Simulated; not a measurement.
With plane-wave PAW PBE+D3(BJ), LiInP2Se6 in the trigonal phase (P-31c; Li on 2a, In on 2d, P on 4f, Se on 12i) relaxes to a = 6.369 Å, c = 13.254 Å. Li has 6 nearest neighbours from 2.70 Å (octahedral); In has 6 nearest neighbours from 2.79 Å (octahedral); P has 4 nearest neighbours from 2.21 Å (tetrahedral). Against the elements it lies at -0.42 eV/atom, with no fitted shifts.

The Kohn–Sham gap is 1.11 eV (indirect). Electrons at the band edge weigh 0.15, 0.15, 10 mₑ (principal values).

The bulk modulus is 21.8 GPa.

The start of the workflow was typed in or built on a structure type; neither database checked (COD, Materials Project) lists it. Its standing as an ambient phase is unchecked. The cell was relaxed with PBE+D3(BJ) under the symmetry of its start; whether a distortion lowers the energy is not shown. The volume moved by -20 % from the start of the relaxation. The references are the lowest solids computed at this level, not always the standard phases. Spin–orbit coupling is left out wherever it is not named.

Potentials: the later of the program's two PAW sets.
